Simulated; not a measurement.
Os (hcp (Mg type), P6_3/mmc) at seven volumes, the unnamed program at the PBEsol level (PAW), shape and atoms relaxed at each. One row is withheld.

```
V (Å³/atom)  P (GPa)
-----------  -------
12.643             ?
13.059         30.96
13.476         14.15
13.893          0.00
14.310        -11.91
14.727        -21.91
15.143        -30.28
```

### Question
Fit the shown pressures and predict the withheld one.

### Answer
P = (3/2)B₀(x^(7/2) − x^(5/2))[1 + (3/4)(B′ − 4)(x − 1)] with x = (V₀/V)^(2/3). Least squares on the six rows gives V₀ = 13.893 Å³/atom, B₀ = 432 GPa, B′ = 4.77. At V = 12.643, x = 1.0649 and P = 51.03 GPa. The run itself gave 50.91 GPa.

The cell was relaxed with PBEsol under the symmetry of its start; of distortions, only those at the zone centre were tested. The run is not spin-polarised. Spin–orbit coupling is left out wherever it is not named.

Potentials: the earlier of the program's two PAW sets. The files were generated under PBE; for other functionals the program regenerates the frozen cores, and for LDA and PBEsol the local potential too.
